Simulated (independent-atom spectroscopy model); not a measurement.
## MoPt: photoelectron survey

Material: MoPt, density 15.929 g/cm³ (from a DFT-relaxed cell). Peak areas are calculated for a homogeneous solid (computed cross sections, dipole angular factors, TPP-2M paths, tabulated binding energies of the elements, no chemical shifts). The TPP-2M gap parameter is set to 0, which shortens the paths if the solid is an insulator. At this photon energy non-dipole terms are ignored and TPP-2M is extrapolated. Listed are full shells bound by more than 14 eV, with kinetic energy above 150 eV and area above 1 % of the strongest (a doublet is listed only if both partners pass the cuts on binding and kinetic energy, and then whole if its stronger partner passes 1 %); Auger lines and the 2s levels of N, O and F are left out, and shallow levels are bands in real solids.

Conditions: photon energy 2984.3 eV, 60° between source and analyser.

```
binding energy (eV)  assignment  relative intensity
               35.5    Mo 4p3/2                 2.8
               37.6    Mo 4p1/2                 1.5
               51.7    Pt 5p3/2                 4.8
               63.2       Mo 4s                 1.9
               65.3    Pt 5p1/2                 2.4
               71.2    Pt 4f7/2                12.1
               74.5    Pt 4f5/2                 9.6
              101.7       Pt 5s                 2.3
              227.9    Mo 3d5/2                 8.0
              231.1    Mo 3d3/2                 5.6
              314.6    Pt 4d5/2                36.5
              331.6    Pt 4d3/2                26.2
              394.0    Mo 3p3/2                17.9
              411.6    Mo 3p1/2                 9.5
              506.3       Mo 3s                 9.4
              519.4    Pt 4p3/2                24.9
              609.1    Pt 4p1/2                11.2
              725.4       Pt 4s                 8.8
             2122.0    Pt 3d5/2               100.0
             2202.0    Pt 3d3/2                66.0
             2520.0    Mo 2p3/2                41.7
             2625.0    Mo 2p1/2                18.9
```

Problem. How do the shares of the listed intensity compare with the atomic fractions?

Solution. Pt: 72.2 % of the intensity, 50.0 % of the atoms; Mo: 27.8 % of the intensity, 50.0 % of the atoms. Subshell cross sections and mean free paths differ from peak to peak.
